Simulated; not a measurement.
A run. Input:

Input:
```yaml
crystal:
  lattice:
    - [2.9382946744, 4.886716369, 0.0]
    - [-2.9382946744, 4.886716369, 0.0]
    - [-0.475766852, 0.0, 5.5771683339]
  atoms:
    - { symbol: Li, position: [0.9899233476, 0.6677196823, 0.6245601157] }
    - { symbol: Li, position: [0.0100766524, 0.3322803177, 0.3754398843] }
    - { symbol: Li, position: [0.6677196823, 0.9899233476, 0.3754398843] }
    - { symbol: Li, position: [0.3322803177, 0.0100766524, 0.6245601157] }
    - { symbol: Ca, position: [0.3221185387, 0.3221185387, 0.0] }
    - { symbol: Ca, position: [0.6778814613, 0.6778814613, 0.0] }
    - { symbol: Mg, position: [0.0, 0.0, 0.0] }
    - { symbol: Si, position: [0.3213098016, 0.6786901984, 0.3673370969] }
    - { symbol: Si, position: [0.6786901984, 0.3213098016, 0.6326629031] }
    - { symbol: N, position: [0.6220232414, 0.3779767586, 0.3126877869] }
    - { symbol: N, position: [0.3779767586, 0.6220232414, 0.6873122131] }
    - { symbol: N, position: [0.0334538128, 0.6781969354, 0.2520895737] }
    - { symbol: N, position: [0.9665461872, 0.3218030646, 0.7479104263] }
    - { symbol: N, position: [0.6781969354, 0.0334538128, 0.7479104263] }
    - { symbol: N, position: [0.3218030646, 0.9665461872, 0.2520895737] }
kpoints:
  mp_grid: { grid: [6, 6, 5] }
hamiltonian:
  xc: r2scan
  pseudopotentials: { kind: paw }
scf:
  occupations: { method: gaussian, width: 0.01 }
relax:
  f_tol: 0.01
  max_steps: 60
  cell: { stress_tol: 0.03 }
output: { eigenvalues: true }
```

Output (shortened):

```
Pseudopotential: Li, paw, valence charge 3
Pseudopotential: Ca, paw, valence charge 10
Pseudopotential: Mg, paw, valence charge 10
Pseudopotential: Si, paw, valence charge 4
Pseudopotential: N, paw, valence charge 5
Functional definition: r2SCAN
Crystal: 15 atoms, lattice volume = 160.161 Å³
Basis set: ecut = 500 eV, 4093 PW (Γ), exchange–correlation on 180×180×180 points (64 copies of the dense FFT grid, shifted against one another)
Bands: 55, of which v1, the nominal top of the filled ones, is band 40 counted from 1 (39 counted from 0)
Symmetry: 4 space group operations
Space group: C2/m (ITA 12), of the structure as read, at distance tolerance 5.4e-5 Å
k-points: 55 of 180
SCF iter   1: F=—  HF=-9993.934561 eV  |F-HF|=—  |Δ(HF+E_count)|=         —  Δρ=7.61e-3  dr2=9.34e-2  dr2_τ=7.34e-1  ethr=1.77e-3  ⟨swp⟩=8.7  Hψ=15230  notcnv=0  defer=164
preconditioner: auto → Resta (q_TF=auto, 2.430 Å⁻¹)
SCF iter   2: F=—  HF=-9994.385358 eV  |F-HF|=—  |Δ(HF+E_count)|=   4.51e-1  Δρ=4.74e-3  dr2=2.61e-2  dr2_τ=9.84e-4  ethr=1.17e-4  ⟨swp⟩=3.0  Hψ=6073  notcnv=0  defer=481
SCF iter   3: F=—  HF=-9994.382466 eV  |F-HF|=—  |Δ(HF+E_count)|=   2.89e-3  Δρ=1.10e-3  dr2=1.54e-3  dr2_τ=2.77e-4  ethr=3.27e-5  ⟨swp⟩=2.6  Hψ=4276  notcnv=0  defer=481
SCF iter   4: F=—  HF=-9994.382458 eV  |F-HF|=—  |Δ(HF+E_count)|=   8.35e-6  Δρ=4.79e-4  dr2=3.78e-4  dr2_τ=8.52e-5  ethr=1.92e-6  ⟨swp⟩=2.0  Hψ=4208  notcnv=0  defer=481
SCF iter   5: F=—  HF=-9994.382391 eV  |F-HF|=—  |Δ(HF+E_count)|=   6.69e-5  Δρ=1.07e-4  dr2=1.59e-5  dr2_τ=1.55e-6  ethr=4.72e-7  ⟨swp⟩=2.0  Hψ=3858  notcnv=0  defer=481
SCF iter   6: F=—  HF=-9994.382302 eV  |F-HF|=—  |Δ(HF+E_count)|=   8.87e-5  Δρ=4.22e-5  dr2=2.74e-6  dr2_τ=3.95e-7  ethr=1.99e-8  ⟨swp⟩=2.0  Hψ=4036  notcnv=0  defer=481
SCF iter   7: F=—  HF=-9994.382302 eV  |F-HF|=—  |Δ(HF+E_count)|=   3.06e-7  Δρ=1.08e-5  dr2=1.76e-7  dr2_τ=2.26e-8  ethr=3.42e-9  ⟨swp⟩=2.0  Hψ=3834  notcnv=0  defer=481
SCF iter   8: F=-9994.382302 eV  HF=-9994.382302 eV  |F-HF|=1.22e-9  |Δ(HF+E_count)|=   2.19e-8  Δρ=2.51e-6  dr2=1.11e-8  dr2_τ=8.98e-10  ethr=1.25e-10  ⟨swp⟩=12.1  Hψ=15408  notcnv=0
SCF 1 converged in 8 iterations: F = -9994.382302 eV  dr2 = 1.11e-8
relax step   1: F+E_penalty+E_count = -9994.38230243 eV  Δ(F+E_penalty+E_count) = +0.000e0 eV  max|allowed force component| = 5.059e-3 eV/Å  Δτ_max = 0.0000 Å  P = -0.012 GPa  Ω = 160.161 Å³  (8 SCF iters, dr2 threshold 1.00e-7 eV, accepted)
Crystal: 15 atoms, lattice volume = 160.161 Å³
iter 1 solved again at ethr=6.42e-7 eV; its pass at ethr=3.10e-3 eV (dr2=5.13e-4 eV) is discarded
SCF iter   1: F=—  HF=-9994.382405 eV  |F-HF|=—  |Δ(HF+E_count)|=         —  Δρ=2.70e-6  dr2=1.21e-8  dr2_τ=9.76e-10  ethr=6.42e-7  ⟨swp⟩=5.7  Hψ=23688  notcnv=0  defer=3
preconditioner: auto → Resta (q_TF=auto, 2.430 Å⁻¹)
SCF iter   2: F=—  HF=-9994.382302 eV  |F-HF|=—  |Δ(HF+E_count)|=   1.02e-4  Δρ=1.39e-6  dr2=2.36e-9  dr2_τ=4.15e-10  ethr=1.52e-11  ⟨swp⟩=3.7  Hψ=7215  notcnv=0  defer=2
SCF iter   3: F=—  HF=-9994.382302 eV  |F-HF|=—  |Δ(HF+E_count)|=   1.31e-9  Δρ=7.00e-7  dr2=6.76e-10  dr2_τ=3.39e-11  ethr=2.95e-12  ⟨swp⟩=2.2  Hψ=5240  notcnv=0  defer=2
SCF iter   4: F=-9994.382302 eV  HF=-9994.382302 eV  |F-HF|=1.82e-12  |Δ(HF+E_count)|=  5.51e-10  Δρ=1.02e-7  dr2=1.58e-11  dr2_τ=1.51e-12  ethr=1.00e-12  ⟨swp⟩=4.0  Hψ=12396  notcnv=0
SCF 2 converged in 4 iterations: F = -9994.382302 eV  dr2 = 1.58e-11
relax step   2: F+E_penalty+E_count = -9994.38230243 eV  Δ(F+E_penalty+E_count) = -4.189e-9 eV  max|allowed force component| = 5.062e-3 eV/Å  Δτ_max = 0.0000 Å  P = -0.012 GPa  Ω = 160.161 Å³  stress off target by 2.14e-2 GPa  SCF on the basis re-selected at …
basis re-selected at this cell: Δ(F+E_penalty+E_count) = -4.189e-9 eV, ΔP =  0.000 GPa vs the last step
the relaxation is at rest under the 4 symmetry operations that the run kept from its start: a minimum is not shown …
SCF converged after 4 iterations
Stability not checked: this state was not tested for a lower state beside it, because too few of the mixer's solves of this state at the end of the SCF gave a …
Free energy (F): -9994.382302 eV
Harris-Foulkes:  -9994.382302 eV  (|F-HF|=1.82e-12)
Internal energy: -9994.382302 eV  (E = F + TS)
E sigma→0 (E₀):  -9994.382302 eV
Fermi energy:    9.060786 eV
--- Per-component energies (eV) ---
  E_band       = -856.374364
  E_kinetic    = 1619.995690
  E_local      = -4494.891813  (includes V_loc(G=0)·N_el)
  E_nonlocal   = 404.491389
  E_hartree    = 1509.182749
  E_xc         = -819.481737
  E_vxc        = -1118.036076  (∫ρ·V_xc dr)
  E_paw        = -3922.654946  (= ΣΔE_a)
  E_vpaw       = -351.093738  (= ΣTr[D̂ρ^β])
  E_aug_tail   = -0.000313  (compensation charges beyond the density's cutoff)
  E_vtau       = 64.795056  (kinetic-family band-sum trace: ∫τ·v_τ [+ j·A + Jᵃ·Aᵃ] dr)
  E_ewald      = -4290.225530
  E_core_change = -0.797792  (= ΣΔE_core)
  E_smearing   =  0.000000  (= −TS)
  E_closure    =  0.000000  (closes the sum)
  Σ components = -9994.382302   (vs F -9994.382302, Δ=0.00e0)
  [band-id]    e_kinetic+e_local+e_nonlocal+2·e_hartree+e_vxc+e_vpaw+e_augmentation_tail+e_vtau = -856.374308   (vs E_band -856.374364, Δ=5.61e-5)
--- Forces (eV/Å), atoms counted from 1 ---
  atom   1  Li    -0.00116452     0.00059202    -0.00506228
  atom   2  Li     0.00116452    -0.00059202     0.00506228
  atom   3  Li     0.00116452     0.00059202     0.00506228
  atom   4  Li    -0.00116452    -0.00059202    -0.00506228
  atom   5  Ca     0.00000000     0.00417863     0.00000000
  atom   6  Ca     0.00000000    -0.00417863     0.00000000
  atom   7  Mg     0.00000000     0.00000000     0.00000000
  atom   8  Si     0.00503446     0.00000000     0.00289863
  atom   9  Si    -0.00503446     0.00000000    -0.00289863
  atom  10  N      0.00131453     0.00000000     0.00139046
  atom  11  N     -0.00131453     0.00000000    -0.00139046
  atom  12  N     -0.00188900     0.00081960     0.00228336
  atom  13  N      0.00188900    -0.00081960    -0.00228336
  atom  14  N      0.00188900     0.00081960    -0.00228336
  atom  15  N     -0.00188900    -0.00081960     0.00228336
  max |Σ_I F_I| component: 1.08e-18 eV/Å
--- Stress (GPa, compression-positive) ---
       -0.020385       0.000000      -0.004507
        0.000000      -0.014172       0.000000
       -0.004498       0.000000      -0.000875
  P = ⅓ Tr σ = -0.0118 GPa (-0.118 kbar)
--- Band table (eV; the first three rows and the last of 55) ---
  k-point 0: bands = ["-69.5903", "-38.2970", "-38.2523", "-38.2303", "-38.1956", "-34.8086", "-34.6518", "-34.6398", "-32.9405", "-32.8786", "-13.4343", "-13.3410", "-13.2908", "-13.1348", "-13.1025", "-13.0362", "-9.2841", "-7.0706", "-6.6822", "-6.6569", …
  k-point 1: bands = ["-69.5903", "-38.2969", "-38.2524", "-38.2303", "-38.1956", "-34.8086", "-34.6518", "-34.6398", "-32.9405", "-32.8786", "-13.4344", "-13.3396", "-13.2988", "-13.1348", "-13.1035", "-13.0357", "-9.2146", "-7.1863", "-6.7783", "-6.5482", …
  k-point 2: bands = ["-69.5903", "-38.2968", "-38.2524", "-38.2303", "-38.1958", "-34.8086", "-34.6518", "-34.6398", "-32.9405", "-32.8786", "-13.4346", "-13.3349", "-13.3141", "-13.1347", "-13.1051", "-13.0350", "-9.0856", "-7.4108", "-6.7457", "-6.5390", …
  k-point 54: bands = ["-69.5903", "-38.2949", "-38.2542", "-38.2318", "-38.1942", "-34.8087", "-34.6519", "-34.6398", "-32.9277", "-32.8912", "-13.4630", "-13.3323", "-13.2267", "-13.1836", "-13.1556", "-13.0101", "-9.1146", "-7.2664", "-6.7550", "-6.4630", …
--- Relaxed structure (1 steps of the walk, 1 accepted, 1 SCFs on fresh bases) ---
  F+E_penalty+E_count = -9994.38230243 eV   max|allowed force component| = 5.062e-3 eV/Å   (the final SCF, on the basis selected at the relaxed cell)
  cell:  # Å, volume = 160.1608 Å³
    - [2.9382946744, 4.886716369, 0.0]
    - [-2.9382946744, 4.886716369, 0.0]
    - [-0.475766852, 0.0, 5.5771683339]
  atoms:
    - { symbol: Li, position: [0.9899233476000001, 0.6677196823000001, 0.6245601157] }
    - { symbol: Li, position: [0.01007665240000008, 0.3322803177, 0.3754398843] }
    - { symbol: Li, position: [0.6677196823000001, 0.9899233476000001, 0.3754398843] }
    - { symbol: Li, position: [0.3322803177, 0.01007665240000006, 0.6245601157] }
    - { symbol: Ca, position: [0.32211853870000007, 0.32211853870000007, 0.0] }
    - { symbol: Ca, position: [0.6778814613000002, 0.6778814613000002, 0.0] }
    - { symbol: Mg, position: [0.0, 0.0, 0.0] }
    - { symbol: Si, position: [0.32130980160000017, 0.6786901984000001, 0.36733709689999994] }
    - { symbol: Si, position: [0.6786901984, 0.32130980160000017, 0.6326629031] }
    - { symbol: N, position: [0.6220232414000001, 0.37797675860000013, 0.3126877869] }
    - { symbol: N, position: [0.37797675860000013, 0.6220232414, 0.6873122131] }
    - { symbol: N, position: [0.03345381280000013, 0.6781969354, 0.2520895737] }
    - { symbol: N, position: [0.9665461872000001, 0.3218030646000001, 0.7479104263] }
    - { symbol: N, position: [0.6781969354, 0.033453812800000114, 0.7479104263] }
    - { symbol: N, position: [0.3218030646000001, 0.9665461872000001, 0.2520895737] }
```

Cost: about 4 core-minutes (a rough figure) on shared cores.

The first step of the workflow began from a Materials Project structure, measured or hypothetical; the Crystallography Open Database copy checked does not list it. Whether it is the stable phase at ambient conditions was not checked. The r²SCAN relaxation kept the symmetry of its start; its stability against distortions is not shown here.

Potentials: the later of the program's two PAW sets.

The program is a plane-wave DFT code.
